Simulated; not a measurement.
Input file for the program:

Input:
```yaml
crystal:
  lattice:
    - [3.1197750828, 0.0, 0.0]
    - [0.0, 3.1197750828, 0.0]
    - [0.0, 0.0, 3.1197750828]
  atoms:
    - { symbol: Pd, position: [0.0, 0.0, 0.0] }
    - { symbol: Mo, position: [0.5, 0.5, 0.5] }
kpoints:
  mp_grid: { grid: [13, 13, 13] }
hamiltonian:
  xc: pbesol
  pseudopotentials: { paw: { folder: ./paw }, kind: paw }
scf:
  occupations: { method: fermi_dirac, width: 0.1 }
phonons:
  method: dfpt
  response_accuracy: low
  eigenvectors: true
  rigid_motions: translations
```

Output (shortened):

```
Pseudopotential: Pd, paw, valence charge 18
Pseudopotential: Mo, paw, valence charge 14
Functional definition: PBEsol
Crystal: 2 atoms, lattice volume = 30.365 Å³
Basis set: ecut = 420 eV, 619 PW (Γ), exchange–correlation on 48×48×48 points (8 copies of the dense FFT grid, shifted against one another)
Bands: 20, of which v1, the nominal top of the filled ones, is band 16 counted from 1 (15 counted from 0)
Symmetry: 48 space group operations
k-points: 196 of 2197 (irreducible under 8 space group operations, time reversal used)
SCF iter   1: F=—  HF=-11806.768415 eV  |F-HF|=—  |Δ(HF+E_count)|=         —  Δρ=2.38e-1  dr2=2.32e1  ethr=3.10e-3  ⟨swp⟩=5.0  Hψ=15168  notcnv=0
preconditioner: auto → none
SCF iter   2: F=—  HF=-11804.586003 eV  |F-HF|=—  |Δ(HF+E_count)|=    2.18e0  Δρ=1.44e-1  dr2=9.39e0  ethr=3.10e-3  ⟨swp⟩=2.3  Hψ=8294  notcnv=0
SCF iter   3: F=—  HF=-11803.392719 eV  |F-HF|=—  |Δ(HF+E_count)|=    1.19e0  Δρ=2.86e-2  dr2=3.98e-1  ethr=3.10e-3  ⟨swp⟩=2.0  Hψ=6352  notcnv=0
SCF iter   4: F=—  HF=-11803.341249 eV  |F-HF|=—  |Δ(HF+E_count)|=   5.15e-2  Δρ=4.58e-3  dr2=9.44e-3  ethr=1.24e-3  ⟨swp⟩=2.0  Hψ=6021  notcnv=0
SCF iter   5: F=—  HF=-11803.340088 eV  |F-HF|=—  |Δ(HF+E_count)|=   1.16e-3  Δρ=1.10e-3  dr2=5.79e-4  ethr=2.95e-5  ⟨swp⟩=2.0  Hψ=5034  notcnv=0
SCF iter   6: F=—  HF=-11803.340005 eV  |F-HF|=—  |Δ(HF+E_count)|=   8.31e-5  Δρ=2.28e-4  dr2=2.82e-5  ethr=1.81e-6  ⟨swp⟩=1.9  Hψ=4801  notcnv=0
SCF iter   7: F=—  HF=-11803.340000 eV  |F-HF|=—  |Δ(HF+E_count)|=   4.55e-6  Δρ=3.45e-5  dr2=4.94e-7  ethr=8.81e-8  ⟨swp⟩=1.6  Hψ=4101  notcnv=0
SCF iter   8: F=—  HF=-11803.340002 eV  |F-HF|=—  |Δ(HF+E_count)|=   1.08e-6  Δρ=2.72e-6  dr2=3.27e-9  ethr=1.55e-9  ⟨swp⟩=2.2  Hψ=5177  notcnv=0
SCF iter  10: F=-11803.340002 eV  HF=-11803.340002 eV  |F-HF|=3.64e-12  |Δ(HF+E_count)|=  3.27e-11  Δρ=6.27e-8  dr2=1.28e-12  ethr=1.00e-12  ⟨swp⟩=4.2  Hψ=17071  notcnv=0
SCF 1 converged in 10 iterations: F = -11803.340002 eV  dr2 = 1.28e-12
DFPT response loops at Γ: preconditioner auto → Kerker (q_TF=auto, 2.752 Å⁻¹) (partly filled bands, converged f_vac=0.000) …
SCF converged after 10 iterations
Free energy (F): -11803.340002 eV
Harris-Foulkes:  -11803.340002 eV  (|F-HF|=3.64e-12)
Internal energy: -11803.234079 eV  (E = F + TS)
E sigma→0 (E₀):  -11803.287040 eV
Entropy (-TS):   -0.105922 eV (-52.961 meV/atom)
Fermi energy:    20.656309 eV
--- Per-component energies (eV) ---
  E_band       = -198.061540
  E_kinetic    = 869.943915
  E_local      = -2682.756418  (includes V_loc(G=0)·N_el)
  E_nonlocal   = 521.670436
  E_hartree    = 1036.745754
  E_xc         = -313.109659
  E_vxc        = -394.256364  (∫ρ·V_xc dr)
  E_paw        = -6898.564086  (= ΣΔE_a)
  E_vpaw       = -586.154932  (= ΣTr[D̂ρ^β])
  E_aug_tail   = 0.000260  (compensation charges beyond the density's cutoff)
  E_ewald      = -4337.676107
  E_core_change = 0.511825  (= ΣΔE_core)
  E_smearing   = -0.105922  (= −TS)
  E_closure    =  0.000000  (closes the sum)
  Σ components = -11803.340002   (vs F -11803.340002, Δ=0.00e0)
  [band-id]    e_kinetic+e_local+e_nonlocal+2·e_hartree+e_vxc+e_vpaw+e_augmentation_tail = -198.061595   (vs E_band -198.061540, Δ=-5.51e-5)
--- Band table (eV; the first three rows and the last of 196) ---
  k-point 0: bands = ["-64.3379", "-40.3716", "-30.0585", "-30.0585", "-30.0585", "-14.3184", "-14.3184", "-14.3184", "12.9351", "14.7144", "14.7144", "17.3121", "17.3121", "17.3121", "20.5287", "20.5287", "22.9742", "22.9742", "22.9742", "29.2006"]
  k-point 1: bands = ["-64.3377", "-40.3705", "-30.0612", "-30.0581", "-30.0581", "-14.3359", "-14.3177", "-14.3177", "13.0581", "14.7704", "14.8023", "17.3046", "17.3046", "17.3441", "20.4270", "20.5710", "22.7259", "22.7259", "22.9151", "28.7512"]
  k-point 2: bands = ["-64.3372", "-40.3674", "-30.0688", "-30.0571", "-30.0571", "-14.3842", "-14.3158", "-14.3158", "13.4162", "14.9353", "15.0502", "17.2872", "17.2872", "17.4361", "20.1368", "20.6852", "22.1346", "22.1346", "22.7486", "27.6683"]
  k-point 195: bands = ["-64.3285", "-40.3050", "-30.1022", "-30.1020", "-30.1020", "-14.5531", "-14.5531", "-14.5522", "16.2076", "16.3067", "16.3067", "17.5336", "17.5336", "17.6073", "18.9959", "18.9959", "23.1866", "23.1866", "27.5386", "29.0457"]
--- Phonons (Γ-DFPT): 2 representative perturbations + reference, on 196 of 2197 k-points (Σ response iterations 6) ---
  ASR residual: 7.000e-4 → 0.000e0 eV/Å²; symmetrization residual: 8.215e-5 eV/Å²
  ASR residual per site (eV/Å²): 2.91e-4 7.00e-4
  Γ frequencies (cm⁻¹): 0.00 0.00 0.00 68.09 68.09 68.09
  non-analytic LO–TO correction: not included (Born effective charges unavailable; polar crystals: no LO–TO splitting at Γ)
```

Cost: roughly 20 core-seconds on shared cores.

Space group Pm-3m (CsCl type). The start of the workflow was typed in or built on a structure type; neither database checked (COD, Materials Project) lists it. Its standing as an ambient phase is unchecked. Symmetry was held in the PBEsol relaxation. At this level the phase is mechanically unstable. No spin polarisation was allowed. Its formation energy is positive at this level, so the cell may be metastable or incomplete. As this level gives no gap, phonon frequencies hold no LO–TO term and depend on the k-mesh and smearing (Fermi–Dirac, 0.1 eV here). Scalar-relativistic: spin–orbit coupling is off unless named, which matters more the heavier the elements.

Potentials: the earlier of the program's two PAW sets. The files were generated under PBE; for other functionals the program regenerates the frozen cores, and for LDA and PBEsol the local potential too.

The program is a plane-wave DFT code.
